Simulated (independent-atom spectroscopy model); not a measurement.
Calculated for a thin film: kinematic factor at the mean atomic weight, Rutherford cross section in the laboratory frame with L'Ecuyer screening, area = atoms × cross section. Energy loss, isotope splitting and nuclear resonances are left out, resolution is ideal, and atoms about as light as the ion give no peak. Conditions: 3 MeV ⁷Li ions, scattering angle 170°.

Q: Every element of the compound shows at least one peak. Which elements are present, and in what ratio?

```
energy (keV)  relative intensity
        1241                14.8
        2042                63.7
        2209               100.0
```

In this model the signal per atom, relative to the largest, is 0.148 for the peak at 1241, 0.637 for the peak at 2042, 1.00 for the peak at 2209.

A: ZrGeS. Assignments: 1241 S, 2042 Ge, 2209 Zr. Intensity over signal per atom gives S 14.8/0.148 ≈ 100, Ge 63.7/0.637 ≈ 100, Zr 100.0/1.00 ≈ 100, in the ratio 1 : 1 : 1.
